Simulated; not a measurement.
**How far is this ZnSe4 from the hull?**

Computed with an electronic-structure code, DFT PBE, scalar-relativistic, plane waves, PAW. All cells share a 420 eV cutoff and Γ-centred k meshes spaced about 0.3 Å⁻¹ or finer (0.25 for metals, 2π included). No spin polarisation.

The zero of energy is the elements' standard structures at the same level; no fitted shifts are applied.

Temperature and zero-point effects are left out. The reference form of Se is held partly by dispersion forces, which this level lacks.

The competitors are the elements and 2 reference phases of this chemical system (from databases or known types: ZnSe, ZnSe2), relaxed at the same level; other known phases may be missing.

The candidate was reached from: a cell proposed by chemical analogy.

```xyz
5
Lattice="3.3819 -2.4242 0.0000 3.3819 2.4242 0.0000 -2.4346 0.0000 7.9339" Properties=species:S:1:pos:R:3 pbc="T T T"
Zn    3.3819   -2.3602    0.0000
Se    3.0235    0.0607    4.7334
Se    1.3057    0.0607    3.2005
Se    4.7971    0.8479    1.3319
Se   -0.4679    0.8479    6.6019
```

The lowest competing mixture at this composition:

```tsv
phase	space group	source	share of atoms	ΔE_f (eV/atom)
Se	-	element	0.6000	0.000
ZnSe	F-43m (No. 216)	Materials Project	0.4000	-0.713
```

Q: What are the hull's energy here, the candidate's formation energy and its margin?

A: The hull lies at -0.285 eV/atom, the weighted sum of the last column. The candidate has -0.117 eV/atom, which is 168 meV/atom above it (169 meV/atom from unrounded values). It is metastable at best. Phonons aren't part of this comparison. It holds Se–Se units of three or more atoms (shortest 2.30 Å).
